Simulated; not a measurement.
LiCa$_{2}$CuN$_{2}$ (space group P4_2/mnm)

```
CELL_PARAMETERS angstrom
      5.17069     0.00000     0.00000
      0.00000     5.17069     0.00000
      0.00000     0.00000     6.44417
ATOMIC_POSITIONS crystal
  Li 0.50000 0.50000 0.50000
  Li 0.00000 0.00000 0.00000
  Ca 0.00000 0.50000 0.25000
  Ca 0.00000 0.50000 0.75000
  Ca 0.50000 0.00000 0.25000
  Ca 0.50000 0.00000 0.75000
  Cu 0.50000 0.50000 0.00000
  Cu 0.00000 0.00000 0.50000
  N  0.24807 0.75193 0.50000
  N  0.75193 0.24807 0.50000
  N  0.74807 0.74807 0.00000
  N  0.25193 0.25193 0.00000
```

The slice is a (001) plane (indices of the conventional cell) through the point (0.252, 0.252, 0.000) (fractional), spanned by u = [100] and v = [010] in vectors of this cell: u (5.17 Å) and v (5.17 Å, at 90° to u). It covers one period; positions are fractions (u, v).

All values below come from LDA (plane waves to 420 eV, PAW, scalar-relativistic). k mesh 5×5×4. Inside the PAW spheres the values are not all-electron values, and peaks at nuclei hang on which shells count as valence. LiCa2CuN2 is run without spin polarisation. LiCa2CuN2 was relaxed with its symmetry unable to fall. This structure of LiCa2CuN2 comes from the Materials Project and wasn't matched to a measured cell, so whether it has been observed is unchecked.

Three fields on this plane, each scaled to ten steps between its own extremes (0 low, 9 high; the total valence density on a logarithmic scale, the potential cut 8 eV below its top; x marks points blanked near nuclei; v = 0 in the bottom row):

Map A
```
|xxxxx97543322222111111246799xxxx|
|xxxxx97543221111110000113579xxxx|
|xxxx9875321111111100000001479xxx|
|xxx9986421100011110000xxxxx379xx|
|999986421000011111000xxxxxxx3799|
|99987521000001233200xxxxxxxxx479|
|88865310000012445310xxxxxxxxx157|
|7764310000013466652xxxxxxxxxx036|
|55421000001356788741xxxxxxxxx014|
|33210000012578999873xxxxxxxxx012|
|21110000124689999996xxxxxxxx0001|
|11100011246899xxxxx96xxxxxx00001|
|1111111235789xxxxxxx9631x0000001|
|111112234679xxxxxxxxx97421000001|
|122222334679xxxxxxxxx98753211111|
|22333323357xxxxxxxxxx99865311111|
|233332222358xxxxxxxxx99864311112|
|333322211236xxxxxxxxx99764211112|
|333222221124xxxxxxxx998642110112|
|332222xxxxx24xxxxxx9987531000112|
|32222xxxxxxx2468x998865310000122|
|2222xxxxxxxxx2357777642100001123|
|2212xxxxxxxxx1235665421000001233|
|321xxxxxxxxxx1123443210000012344|
|4321xxxxxxxxx2123332100000124555|
|6532xxxxxxxxx2222321100001246777|
|8863xxxxxxxx22223221000013568899|
|xxx63xxxxxx2222332110001357899xx|
|xxxx6321x22222333211011246899xxx|
|xxxxx63211222333321111246899xxxx|
|xxxxx85322223333221111357899xxxx|
|xxxxx86432233332211112357899xxxx|
```

Map B
```
|xxxxx87544322110000001134578xxxx|
|xxxxx86543221100000001124568xxxx|
|xxxx8764332111000000012235678xxx|
|xxx8765432111000000001xxxxx678xx|
|888765432211111110001xxxxxxx6788|
|77665433221111111111xxxxxxxxx667|
|55544332222222222222xxxxxxxxx555|
|4443322222223334443xxxxxxxxxx344|
|33222222223344555554xxxxxxxxx223|
|22111112233456666666xxxxxxxxx211|
|11111112234567888877xxxxxxxx1111|
|00011122345678xxxxx87xxxxxx10000|
|0001112334678xxxxxxx8764x2100000|
|000112234568xxxxxxxxx76532100000|
|001122344678xxxxxxxxx86542100000|
|01123344567xxxxxxxxxx86542110000|
|112334556679xxxxxxxxx86542110000|
|123445667789xxxxxxxxx86532110001|
|234567899999xxxxxxxx876432110111|
|335679xxxxx99xxxxxx8765432111112|
|34579xxxxxxx9999x887654322111122|
|4568xxxxxxxxx9877766543322111223|
|4579xxxxxxxxx9766654433222222334|
|567xxxxxxxxxx9765443322222223344|
|6679xxxxxxxxx9654433222222334455|
|7789xxxxxxxxx8654322211223345667|
|8999xxxxxxxx97543221111223456788|
|xxx99xxxxxx9764332111112345678xx|
|xxxx9999x98765432111111234678xxx|
|xxxxx98777655432110001124568xxxx|
|xxxxx97665543321100001234578xxxx|
|xxxxx87654433211000001234578xxxx|
```

Map C
```
|xxxxx58999888898888877788885xxxx|
|xxxxx79999888888887766666775xxxx|
|xxxx4899988888888876544334552xxx|
|xxx4889888888888876542xxxxx452xx|
|457899887777888887642xxxxxxx4555|
|89999887777788888764xxxxxxxxx578|
|99999877667788998763xxxxxxxxx478|
|9999877666778999986xxxxxxxxxx368|
|89988776677899999874xxxxxxxxx368|
|88888777778899998875xxxxxxxxx467|
|88888777788998765665xxxxxxxx2467|
|88888888889885xxxxx35xxxxxx24567|
|8888888899984xxxxxxx3554x3445678|
|888888899986xxxxxxxxx67766666778|
|889888899984xxxxxxxxx68887777888|
|99988888887xxxxxxxxxx58998888888|
|988877666651xxxxxxxxx69999888888|
|988764200121xxxxxxxxx79999888889|
|887520000000xxxxxxxx589998888888|
|876200xxxxx00xxxxxx4899988888888|
|87400xxxxxxx0011x468898877778888|
|8620xxxxxxxxx0257889988777778888|
|8600xxxxxxxxx0168999887766778899|
|850xxxxxxxxxx0068999877666778999|
|8600xxxxxxxxx0068998877667788999|
|7510xxxxxxxxx0268888877777889998|
|3210xxxxxxxx00478888877778898875|
|xxx00xxxxxx0026788888888899984xx|
|xxxx0000x00025788888888899984xxx|
|xxxxx11000246788998888899997xxxx|
|xxxxx25656677888988888899995xxxx|
|xxxxx37888888899988888889984xxxx|
```

**Question.** Assign the maps to these fields: electron localisation function (ELF); valence electron density; electrostatic potential energy of an electron, from the cell's mean.

**Answer.** A is the electron localisation function (ELF); B is the valence electron density; C is the electrostatic potential energy of an electron, from the cell's mean.
